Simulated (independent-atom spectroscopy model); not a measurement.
## Cs₆Si₂O₇: X-ray fluorescence

Material: Cs₆Si₂O₇, density 4.836 g/cm³ (from a DFT-relaxed cell). Calculated with the Sherman equation for a thick sample under monochromatic light: primary fluorescence only, ideal detector. Only a fixed set of main lines is modelled (Kα, Kβ; from Sc Lℓ, Lη, Lα, Lβ1-4,6,15, Lγ1-3; from Gd Mα and Mβ, which are rough), and Siegbahn partners within 80 eV are merged at their weighted mean. Lines under 1 keV or 0.3 % are left out.

Conditions: 17.479 keV photons, incidence 90°, take-off 30° from the surface.

```
energy (keV)  assignment  relative intensity  depth (μm)
       3.795       Cs Lℓ                 2.9         2.3
       4.142       Cs Lη                 1.5         2.9
       4.285    Cs Lα1,2               100.0         3.1
       4.620      Cs Lβ1                70.1         3.8
       4.690    Cs Lβ3,4                44.2         3.9
       4.781      Cs Lβ6                 1.1         4.1
       4.935   Cs Lβ2,15                21.4         4.4
       5.281      Cs Lγ1                 5.8         2.0
       5.549    Cs Lγ2,3                 4.3         1.7
```

The depth is the 1/e sampling depth of each line in this geometry.

No peak is listed for Si, O: its lines are not excited, lie outside the range or fall under the cut.
